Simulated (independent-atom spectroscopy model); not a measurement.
Simulated: angle-resolved photoelectron peak ratio of a uniform film on a substrate, with effective attenuation lengths from TPP-2M inelastic mean free paths (nominal band gaps) corrected for elastic scattering by the single-scattering albedo, Dirac-Hartree-Slater cross sections, magic-angle geometry in the dipole approximation. Angles are from the surface normal. Film In₂O₃ (6.64 g/cm³) on Si (2.33 g/cm³), photon energy 9251.7 eV, peaks In 2p3/2 (film) and Si 1s (substrate).

Attenuation lengths: 6.72 nm for the film peak in the film, 8.73 nm for the substrate peak in the film and 12.1 nm in the substrate.

Q: The model is R = R∞·[1 − exp(−d/(L_f cos θ))]/exp(−d/(L_s cos θ)), with L_f and L_s the lengths of the film and substrate peaks in the film, and R∞ = 1.940 the ratio of the two bulk signals. How thick is the film?

| emission angle (°) | film/substrate ratio |
| --- | --- |
| 0 | 0.285 |
| 10 | 0.290 |
| 20 | 0.304 |
| 30 | 0.331 |
| 40 | 0.377 |
| 45 | 0.410 |
| 50 | 0.454 |
| 55 | 0.512 |

A: d = 0.95 nm. At normal emission 1 − exp(−d/L_f) = 0.132 and exp(−d/L_s) = 0.897, which gives R ≈ 0.285.
